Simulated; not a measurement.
Given:

Al2ZnSe4:
```cif
data_Al2Se4Zn
_chemical_formula_sum 'Al2 Zn1 Se4'
_space_group_name_H-M_alt 'P 1'
_space_group_IT_number 1
_cell_length_a 6.73342
_cell_length_b 6.73342
_cell_length_c 6.73342
_cell_angle_alpha 130.897
_cell_angle_beta 130.897
_cell_angle_gamma 71.977
loop_
_space_group_symop_operation_xyz
  'x, y, z'
loop_
_atom_site_label
_atom_site_type_symbol
_atom_site_fract_x
_atom_site_fract_y
_atom_site_fract_z
_atom_site_occupancy
Al1 Al 0.25000 0.75000 0.50000 1
Al2 Al 0.50000 0.50000 0.00000 1
Zn1 Zn 0.00000 0.00000 0.00000 1
Se1 Se 0.39295 0.88069 0.01077 1
Se2 Se 0.11931 0.13008 0.51227 1
Se3 Se 0.86992 0.38219 0.98923 1
Se4 Se 0.61781 0.60705 0.48773 1
```

This is the HSE06-relaxed structure.

**Question.** All from plane-wave PAW HSE06, unless another level is named. Predict the band gap.

**Answer.** 3.27 eV (smallest direct gap 3.27 eV).

**Question.** Next, the conduction-band minimum?

**Answer.** at Γ.

Space group I-4. The workflow started from a Materials Project entry (that database holds measured and hypothetical structures alike); the Crystallography Open Database files this formula in space group No. 82, but the cells were not matched. Its standing as an ambient phase is unchecked. The cell was relaxed with HSE06 under the symmetry of its start; whether a distortion lowers the energy is not shown. The hybrid was solved on a coarse mesh, the path and, where they were found, the r²SCAN edge points; its band edges are the extreme levels among these. Spin–orbit coupling is left out wherever it is not named.

Potentials: the later of the program's two PAW sets.
